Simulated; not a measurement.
**Structure search for ZnCd3O4**

The calculation used an electronic-structure code, DFT PBE, scalar-relativistic, plane waves, PAW. All cells share a 420 eV cutoff and Γ-centred k meshes spaced at most about 0.3 Å⁻¹ (about 0.25 or finer for metals, 2π included). No spin polarisation.

The zero of energy is the elements' standard structures at the same level (O₂ as a molecule); no fitted shifts are applied.

Temperature and zero-point effects are left out. Only the structures computed here compete, so a lower one can exist. For metals, differences of a few meV/atom aren't resolved. The zero gap of P-43m, P-4m2, I4/mmm, P4/mmm, Pm-3m may come from the functional, which often closes small gaps.

Invented guesses were relaxed alike, and ends that match in structure were merged. ΔE counts from the first row. Coordination counts O atoms around Cd and Zn (those within 1.25 times the shortest such distance or 1.15 times the sum of covalent radii, 1.27 where that leaves under three; a plus sign parts nearer from farther groups; the shortest distance is added where it exceeds 1.18 times the sum of covalent radii; a slash parts the counts of unlike sites). The ends were matched against large subsets of the Crystallography Open Database and the Materials Project, so a missing match doesn't prove that a structure is unreported.

| # | reached from | type and space group | atoms | Å³/atom | coordination | ΔE (meV/atom) | gap on mesh (eV) | in databases |
| --- | --- | --- | --- | --- | --- | --- | --- | --- |
| 1 | Zn and Cd ordered on zinc blende sites | P-43m (No. 215) | 8 | 15.6 | Zn 4, Cd 4 | 0 | 0.00 | no match |
| 2 | Zn and Cd ordered on zinc blende sites | P-4m2 (No. 115) | 8 | 15.6 | Zn 4, Cd 4 | 3 | 0.00 | no match |
| 3 | Zn and Cd ordered on rock salt sites | I4/mmm (No. 139) | 8 | 12.8 | Zn 2+4, Cd 4+2/6 | 49 | 0.00 | no match |
| 4 | Zn and Cd ordered on rock salt sites | P4/mmm (No. 123) | 8 | 12.8 | Zn 2+4, Cd 6 | 59 | 0.00 | no match |
| 5 | Zn and Cd ordered on rock salt sites | Pm-3m (No. 221) | 8 | 12.8 | Zn 6 from 2.3 Å, Cd 6 | 79 | 0.00 | no match |

The first two are tied within the noise. The first: Space group P-43m (No. 215), cubic, a = 4.999 Å. Zn has 4 O at 2.01 Å; around Cd lie 4 O at 2.22 Å; O is surrounded by 1 Zn at 2.01 Å and 3 Cd at 2.22 Å. Its energy over the elements is −1.09 eV/atom. It lies below the elements, which doesn't yet make it stable against other compounds or structures. An observed structure of this formula, if there is one, may be missing.

```cif
data_structure
_symmetry_space_group_name_H-M 'P 1'
_symmetry_Int_Tables_number 1
_cell_length_a 4.9987
_cell_length_b 4.9987
_cell_length_c 4.9987
_cell_angle_alpha 90.000
_cell_angle_beta 90.000
_cell_angle_gamma 90.000
_cell_volume 124.90
loop_
_atom_site_label
_atom_site_type_symbol
_atom_site_fract_x
_atom_site_fract_y
_atom_site_fract_z
_atom_site_occupancy
Zn1 Zn 0.00000 0.00000 0.00000 1
Cd1 Cd 0.00000 0.50000 0.50000 1
Cd2 Cd 0.50000 0.00000 0.50000 1
Cd3 Cd 0.50000 0.50000 0.00000 1
O1 O 0.76782 0.76782 0.23218 1
O2 O 0.76782 0.23218 0.76782 1
O3 O 0.23218 0.76782 0.76782 1
O4 O 0.23218 0.23218 0.23218 1
```

The second: Space group P-4m2 (No. 115), tetragonal, a = 3.517 Å, c = 10.102 Å. Zn has 4 O at 2.03 Å; around Cd on a site of symmetry 2mm lie 4 O at 2.22 Å; Cd on a site of symmetry -4m2 is surrounded by 4 O at 2.22 Å; O on its first site is surrounded by 2 Zn at 2.03 Å and 2 Cd at 2.22 Å; 1 more site not described. Counting O atoms around Cd and Zn, the first and the second both have Zn 4, Cd 4. Shaken at random and relaxed again, row 2 came back. Cells without such a test can be saddle points.

Space group P-4m2 (No. 115). a = 3.517 Å, b = 3.517 Å, c = 10.102 Å, α = 90.00°, β = 90.00°, γ = 90.00°
```tsv
atom	site	symmetry	x	y	z
Zn	1b	-4m2	0.5000	0.5000	0.0000
Cd	2e	2mm.	0.0000	0.0000	0.7668
Cd	1c	-4m2	0.5000	0.5000	0.5000
O	2g	2mm.	0.5000	0.0000	0.9005
O	2g	2mm.	0.5000	0.0000	0.3666
```
